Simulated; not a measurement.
Zn₃InGaO₆ in space group R3m (No. 160; Pearson symbol hR11) at seven volumes, PBEsol in a plane-wave PAW code, shape and atoms relaxed at each. One row is withheld.

| V (Å³/atom) | P (GPa) | gap on the k-mesh (eV) |
|---|---|---|
| 10.692 | 18.62 | 1.26 |
| 11.044 | 11.36 | 1.17 |
| 11.396 | ? | ? |
| 11.749 | 0.00 | 1.00 |
| 12.101 | -4.43 | 0.92 |
| 12.454 | -8.17 | 0.84 |
| 12.806 | -11.34 | 0.76 |

Question: Fit the shown pressures and predict the withheld one.

Answer: P = (3/2)B₀(x^(7/2) − x^(5/2))[1 + (3/4)(B′ − 4)(x − 1)] with x = (V₀/V)^(2/3). Least squares on the six rows gives V₀ = 11.748 Å³/atom, B₀ = 160 GPa, B′ = 4.51. At V = 11.396, x = 1.0205 and P = 5.21 GPa. The run itself gave 5.21 GPa.

Question: Do the same for the gap.

Answer: A parabola in y = ln(V/V₀) gives E_g = 1.00 + (-2.8)y + (0)y² eV; at y = -0.0304 that is 1.08 eV. The run gave 1.09 eV.

The first step of the workflow began from a Materials Project structure, measured or hypothetical; the Crystallography Open Database copy checked does not list it. Its standing as an ambient phase is unchecked. Symmetry was held in the PBEsol relaxation; its stability against distortions is not shown here. Scalar-relativistic: spin–orbit coupling is off unless named, which matters more the heavier the elements.

Potentials: the later of the program's two PAW sets.
